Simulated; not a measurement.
A run. Input:

Input:
```yaml
crystal:
  lattice:
    - [1.965110138, 1.1345568672, 6.417263]
    - [-1.965110138, 1.1345568672, 6.417263]
    - [0.0, -2.2691137344, 6.417263]
  atoms:
    - { symbol: Ga, position: [0.997557, 0.997557, 0.997557] }
    - { symbol: Ga, position: [0.502493, 0.502493, 0.502493] }
    - { symbol: P, position: [0.625023, 0.625023, 0.625023] }
    - { symbol: As, position: [0.12493, 0.12493, 0.12493] }
kpoints:
  mp_grid: { grid: [8, 8, 8] }
hamiltonian:
  xc: r2scan
  pseudopotentials: { kind: paw }
scf:
  occupations: { method: gaussian, width: 0.01 }
relax:
  f_tol: 0.01
  max_steps: 60
  cell: { stress_tol: 0.008 }
output: { eigenvalues: true }
```

Output (shortened):

```
basis.fft_grid_basis auto: the FFT boxes are laid along the combinations [[1, 0, -1], [0, 1, -1], [0, 0, 1]] of the cell's own vectors, 3.930, 3.930 and 6.807 …
Pseudopotential: Ga, paw, valence charge 13
Pseudopotential: P, paw, valence charge 5
Pseudopotential: As, paw, valence charge 15
Functional definition: r2SCAN
Crystal: 4 atoms, lattice volume = 85.845 Å³
Basis set: ecut = 500 eV, 2135 PW (Γ), FFT grids on a1−a3, a2−a3, a3, exchange–correlation on 120×120×200 points (64 copies of the dense FFT grid, shifted against one another)
Bands: 28, of which v1, the nominal top of the filled ones, is band 23 counted from 1 (22 counted from 0)
Symmetry: 6 space group operations
Space group: R3m (ITA 160), of the structure as read, at distance tolerance 4.4e-5 Å
k-points: 65 of 512 (time reversal used)
SCF iter   1: F=—  HF=-13206.185314 eV  |F-HF|=—  |Δ(HF+E_count)|=         —  Δρ=8.45e-3  dr2=3.64e-2  dr2_τ=1.13e-2  ethr=1.77e-3  ⟨swp⟩=7.0  Hψ=8419  notcnv=0
preconditioner: auto → Resta (q_TF=auto, 2.459 Å⁻¹)
SCF iter   2: F=—  HF=-13206.201624 eV  |F-HF|=—  |Δ(HF+E_count)|=   1.63e-2  Δρ=2.01e-3  dr2=2.66e-3  dr2_τ=1.55e-4  ethr=7.91e-5  ⟨swp⟩=3.0  Hψ=4346  notcnv=0  defer=65
SCF iter   3: F=—  HF=-13206.200812 eV  |F-HF|=—  |Δ(HF+E_count)|=   8.12e-4  Δρ=1.84e-3  dr2=1.38e-3  dr2_τ=1.83e-5  ethr=5.79e-6  ⟨swp⟩=2.2  Hψ=3199  notcnv=0  defer=65
SCF iter   4: F=—  HF=-13206.200979 eV  |F-HF|=—  |Δ(HF+E_count)|=   1.67e-4  Δρ=3.68e-4  dr2=1.04e-4  dr2_τ=1.68e-6  ethr=3.00e-6  ⟨swp⟩=3.0  Hψ=3396  notcnv=0  defer=65
SCF iter   5: F=—  HF=-13206.200980 eV  |F-HF|=—  |Δ(HF+E_count)|=   3.11e-7  Δρ=9.23e-5  dr2=8.61e-6  dr2_τ=2.32e-7  ethr=2.26e-7  ⟨swp⟩=2.0  Hψ=3258  notcnv=0  defer=65
SCF iter   6: F=—  HF=-13206.200982 eV  |F-HF|=—  |Δ(HF+E_count)|=   1.93e-6  Δρ=3.95e-5  dr2=1.92e-6  dr2_τ=4.33e-8  ethr=1.87e-8  ⟨swp⟩=2.0  Hψ=3255  notcnv=0  defer=65
SCF iter   7: F=-13206.200983 eV  HF=-13206.200983 eV  |F-HF|=7.78e-9  |Δ(HF+E_count)|=   1.02e-6  Δρ=6.78e-6  dr2=5.72e-8  dr2_τ=1.38e-9  ethr=2.17e-10  ⟨swp⟩=9.1  Hψ=9296  notcnv=0
SCF 1 converged in 7 iterations: F = -13206.200983 eV  dr2 = 5.72e-8
relax step   1: F+E_penalty+E_count = -13206.20098266 eV  Δ(F+E_penalty+E_count) = +0.000e0 eV  max|allowed force component| = 1.523e-2 eV/Å  Δτ_max = 0.0000 Å  P = +0.017 GPa  Ω = 85.845 Å³  (7 SCF iters, dr2 threshold 1.00e-7 eV, accepted)
Crystal: 4 atoms, lattice volume = 85.854 Å³
iter 1 solved again at ethr=1.71e-8 eV; its pass at ethr=3.10e-3 eV (dr2=7.87e-6 eV) is discarded
SCF iter   1: F=—  HF=-13206.200987 eV  |F-HF|=—  |Δ(HF+E_count)|=         —  Δρ=1.14e-4  dr2=8.41e-6  dr2_τ=1.13e-5  ethr=1.71e-8  ⟨swp⟩=3.0  Hψ=9392  notcnv=0
preconditioner: auto → Resta (q_TF=auto, 2.459 Å⁻¹)
SCF iter   2: F=—  HF=-13206.201008 eV  |F-HF|=—  |Δ(HF+E_count)|=   2.05e-5  Δρ=6.08e-5  dr2=1.60e-6  dr2_τ=1.75e-8  ethr=1.71e-8  ⟨swp⟩=2.0  Hψ=2960  notcnv=0
SCF iter   3: F=—  HF=-13206.201008 eV  |F-HF|=—  |Δ(HF+E_count)|=   7.83e-8  Δρ=1.74e-5  dr2=2.02e-7  dr2_τ=2.17e-9  ethr=3.47e-9  ⟨swp⟩=2.6  Hψ=2878  notcnv=0
SCF iter   4: F=—  HF=-13206.201008 eV  |F-HF|=—  |Δ(HF+E_count)|=   6.27e-8  Δρ=4.28e-6  dr2=1.37e-8  dr2_τ=2.07e-10  ethr=3.15e-11  ⟨swp⟩=5.0  Hψ=9277  notcnv=0
SCF iter   5: F=-13206.201008 eV  HF=-13206.201008 eV  |F-HF|=1.86e-9  |Δ(HF+E_count)|=   1.52e-9  Δρ=2.15e-6  dr2=3.75e-9  dr2_τ=5.30e-11  ethr=2.97e-11  ⟨swp⟩=4.8  Hψ=6451  notcnv=0
SCF 2 converged in 5 iterations: F = -13206.201008 eV  dr2 = 3.75e-9
relax step   2: F+E_penalty+E_count = -13206.20100773 eV  Δ(F+E_penalty+E_count) = -2.507e-5 eV  max|allowed force component| = 6.170e-3 eV/Å  Δτ_max = 0.0014 Å  P = +0.006 GPa  Ω = 85.854 Å³  energy of the carried Pulay correction = -2.418e-6 eV  (5 SCF …
Crystal: 4 atoms, lattice volume = 85.854 Å³
iter 1 solved again at ethr=4.98e-7 eV; its pass at ethr=3.10e-3 eV (dr2=2.29e-4 eV) is discarded
SCF iter   1: F=—  HF=-13206.201003 eV  |F-HF|=—  |Δ(HF+E_count)|=         —  Δρ=2.07e-5  dr2=1.33e-8  dr2_τ=4.18e-10  ethr=4.98e-7  ⟨swp⟩=3.1  Hψ=12494  notcnv=0
preconditioner: auto → Resta (q_TF=auto, 2.459 Å⁻¹)
SCF iter   2: F=—  HF=-13206.201007 eV  |F-HF|=—  |Δ(HF+E_count)|=   4.51e-6  Δρ=1.06e-5  dr2=5.19e-9  dr2_τ=2.25e-8  ethr=2.89e-11  ⟨swp⟩=3.9  Hψ=4634  notcnv=0
SCF iter   3: F=—  HF=-13206.201008 eV  |F-HF|=—  |Δ(HF+E_count)|=   2.71e-7  Δρ=7.21e-6  dr2=1.84e-9  dr2_τ=1.08e-8  ethr=1.13e-11  ⟨swp⟩=2.0  Hψ=2937  notcnv=0
SCF iter   4: F=—  HF=-13206.201008 eV  |F-HF|=—  |Δ(HF+E_count)|=   2.58e-7  Δρ=5.79e-7  dr2=1.98e-10  dr2_τ=1.14e-11  ethr=4.00e-12  ⟨swp⟩=2.1  Hψ=2994  notcnv=0
SCF iter   5: F=—  HF=-13206.201008 eV  |F-HF|=—  |Δ(HF+E_count)|=  1.60e-10  Δρ=3.24e-7  dr2=3.63e-11  dr2_τ=7.57e-12  ethr=1.00e-12  ⟨swp⟩=2.2  Hψ=2707  notcnv=0
SCF iter   6: F=—  HF=-13206.201008 eV  |F-HF|=—  |Δ(HF+E_count)|=  1.53e-10  Δρ=8.18e-8  dr2=4.35e-12  dr2_τ=1.78e-13  ethr=1.00e-12  ⟨swp⟩=2.0  Hψ=2152  notcnv=0
SCF iter   7: F=-13206.201008 eV  HF=-13206.201008 eV  |F-HF|=5.46e-12  |Δ(HF+E_count)|=  9.09e-12  Δρ=2.96e-8  dr2=2.23e-13  dr2_τ=1.12e-13  ethr=1.00e-12  ⟨swp⟩=6.8  Hψ=8782  notcnv=0
SCF 3 converged in 7 iterations: F = -13206.201008 eV  dr2 = 2.23e-13
relax step   3: F+E_penalty+E_count = -13206.20100789 eV  Δ(F+E_penalty+E_count) = -1.647e-7 eV  max|allowed force component| = 6.176e-3 eV/Å  Δτ_max = 0.0000 Å  P = +0.006 GPa  Ω = 85.854 Å³  stress off target by 7.73e-3 GPa  SCF on the basis re-selected at …
basis re-selected at this cell: Δ(F+E_penalty+E_count) = -1.647e-7 eV, ΔP = +0.000 GPa vs the last step
the relaxation is at rest under the 6 symmetry operations that the run kept from its start: a minimum is not shown …
SCF converged after 7 iterations
Free energy (F): -13206.201008 eV
Harris-Foulkes:  -13206.201008 eV  (|F-HF|=5.46e-12)
Internal energy: -13206.201008 eV  (E = F + TS)
E sigma→0 (E₀):  -13206.201008 eV
Fermi energy:    8.236334 eV
--- Per-component energies (eV) ---
  E_band       = -401.883253
  E_kinetic    = 403.805960
  E_local      = -6393.816797  (includes V_loc(G=0)·N_el)
  E_nonlocal   = 217.489064
  E_hartree    = 3132.235726
  E_xc         = -257.495189
  E_vxc        = -268.603933  (∫ρ·V_xc dr)
  E_paw        = -6431.875385  (= ΣΔE_a)
  E_vpaw       = -638.749872  (= ΣTr[D̂ρ^β])
  E_aug_tail   = -0.000093  (compensation charges beyond the density's cutoff)
  E_vtau       = 13.520956  (kinetic-family band-sum trace: ∫τ·v_τ [+ j·A + Jᵃ·Aᵃ] dr)
  E_ewald      = -3873.689904
  E_core_change = -2.854390  (= ΣΔE_core)
  E_smearing   =  0.000000  (= −TS)
  E_closure    =  0.000000  (closes the sum)
  Σ components = -13206.201008   (vs F -13206.201008, Δ=0.00e0)
  [band-id]    e_kinetic+e_local+e_nonlocal+2·e_hartree+e_vxc+e_vpaw+e_augmentation_tail+e_vtau = -401.883263   (vs E_band -401.883253, Δ=-9.72e-6)
--- Forces (eV/Å), atoms counted from 1 ---
  atom   1  Ga     0.00000000     0.00000000    -0.00147638
  atom   2  Ga     0.00000000     0.00000000    -0.00617507
  atom   3  P      0.00000000     0.00000000     0.00498116
  atom   4  As     0.00000000     0.00000000     0.00267210
  max |Σ_I F_I| component: 1.80e-6 eV/Å
--- Stress (GPa, compression-positive) ---
        0.007734       0.000000       0.000000
        0.000000       0.007734       0.000000
        0.000000       0.000000       0.003689
  P = ⅓ Tr σ = 0.0064 GPa (0.064 kbar)
--- Band table (eV; the first three rows and the last of 65) ---
  k-point 0: bands = ["-28.1600", "-28.1568", "-28.1568", "-28.1441", "-28.1441", "-7.8316", "-7.7620", "-7.7620", "-7.6804", "-7.6804", "-7.6564", "-7.6027", "-7.6027", "-7.5188", "-7.5188", "-5.6861", "-3.6753", "0.5928", "6.1608", "6.1608", "7.3926", …
  k-point 1: bands = ["-28.1599", "-28.1568", "-28.1566", "-28.1441", "-28.1439", "-7.8323", "-7.7688", "-7.7569", "-7.6829", "-7.6790", "-7.6561", "-7.6069", "-7.5982", "-7.5218", "-7.5187", "-5.4999", "-3.5530", "0.7066", "5.0465", "5.9452", "5.9839", …
  k-point 2: bands = ["-28.1595", "-28.1570", "-28.1563", "-28.1442", "-28.1435", "-7.8385", "-7.7811", "-7.7455", "-7.6880", "-7.6749", "-7.6633", "-7.6062", "-7.5879", "-7.5284", "-7.5175", "-4.9699", "-3.2423", "0.9007", "3.5860", "4.0083", "5.5199", …
  k-point 64: bands = ["-28.1600", "-28.1568", "-28.1568", "-28.1441", "-28.1441", "-7.8231", "-7.7605", "-7.7605", "-7.6780", "-7.6780", "-7.6735", "-7.6062", "-7.6062", "-7.5195", "-7.5195", "-5.0361", "-4.7812", "3.1937", "3.4781", "6.4141", "6.4141", …
--- Relaxed structure (2 steps of the walk, 2 accepted, 1 SCFs on fresh bases) ---
  F+E_penalty+E_count = -13206.20100789 eV   max|allowed force component| = 6.176e-3 eV/Å   (the final SCF, on the basis selected at the relaxed cell)
  cell:  # Å, volume = 85.8543 Å³
    - [1.9647431313558572, 1.1343449757767732, 6.420364108442677]
    - [-1.9647431313558572, 1.1343449757767732, 6.420364108442677]
    - [0.0, -2.268689951553545, 6.420364108442677]
  atoms:
    - { symbol: Ga, position: [0.9976147091518329, 0.9976147091518329, 0.9976147091518327] }
    - { symbol: Ga, position: [0.5024877142171112, 0.5024877142171112, 0.5024877142171111] }
    - { symbol: P, position: [0.6250424331589184, 0.6250424331589184, 0.6250424331589184] }
    - { symbol: As, position: [0.12485814347213742, 0.12485814347213742, 0.1248581434721374] }
```

Cost: roughly 110 core-seconds on shared cores.

The workflow started from a Materials Project entry (that database holds measured and hypothetical structures alike); the Crystallography Open Database copy checked does not list it. With P and As taken as one species the cell has the higher symmetry F-43m, so it may be an ordered model of a mixed-site phase. Its standing as an ambient phase is unchecked. The r²SCAN relaxation kept the symmetry of its start; its stability against distortions is not shown here. Spin–orbit coupling is left out wherever it is not named.

Potentials: the later of the program's two PAW sets.

The program is a plane-wave DFT code.
